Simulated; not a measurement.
Bi2Mo:
```yaml
crystal:
  lattice:
    - [5.31237, 1.83827, 0.00000]
    - [-5.31237, 1.83827, 0.00000]
    - [-4.14275, 0.00000, 7.22951]
  atoms:
    - { symbol: Mo, position: [0.13904, 0.86096, 0.18429] }
    - { symbol: Mo, position: [0.86096, 0.13904, 0.81571] }
    - { symbol: Bi, position: [0.84186, 0.15814, 0.44807] }
    - { symbol: Bi, position: [0.15814, 0.84186, 0.55193] }
    - { symbol: Bi, position: [0.59507, 0.40493, 0.88534] }
    - { symbol: Bi, position: [0.40493, 0.59507, 0.11466] }
```

Relaxed with PBEsol. Special points in fractions of this cell's reciprocal vectors: Γ (0.000, 0.000, 0.000); C (0.290, 0.290, 0.000); C2 (-0.290, 0.710, 0.000); Y2 (-0.500, 0.500, 0.000); M2 (-0.500, 0.500, 0.500); D (-0.265, 0.735, 0.500); D2 (0.265, 0.265, 0.500); A (0.000, 0.000, 0.500); L2 (0.000, 0.500, 0.500); V2 (0.000, 0.500, 0.000).

List the band energies nearest the Fermi level at these points for plane-wave PAW PBEsol.

In eV from the Fermi level; about four levels below and three above (degenerate sets whole), none deeper than 8.9 eV; points with the same levels are listed once.

```tsv
k	below	above
Γ	-1.25 -1.15 -0.67 -0.29	0.24 1.09 1.34
C	-1.35 -1.28 -0.22 -0.14	0.40 0.45 1.21
Y2	-0.63 -0.49 -0.32 -0.24	0.87 1.80 1.83
M2	-0.87 -0.79 -0.38 -0.04	0.93 1.32 2.17
D	-2.16 -1.65 -0.55 -0.29	0.36 0.69 0.73
A	-1.57 -1.17 -0.46 -0.37	0.30 0.63 1.24
L2	-1.84 -1.24 -0.65 -0.63	0.31 0.67 0.74
V2	-2.02 -1.99 -1.56 -1.17	0.26 0.37 0.73
```

Space group C2/m. The start of the workflow was typed in or built on a structure type; neither database checked (COD, Materials Project) lists it. Whether it is the stable phase at ambient conditions was not checked. The cell was relaxed with PBEsol under the symmetry of its start; its stability against distortions is not shown here. No spin polarisation was allowed. The volume moved by -18 % from the start of the relaxation. Its formation energy is positive at this level, so the cell may be metastable or incomplete. Scalar-relativistic: spin–orbit coupling is off unless named, which matters more the heavier the elements.

Potentials: the earlier of the program's two PAW sets. The files were generated under PBE; for other functionals the program regenerates the frozen cores, and for LDA and PBEsol the local potential too.
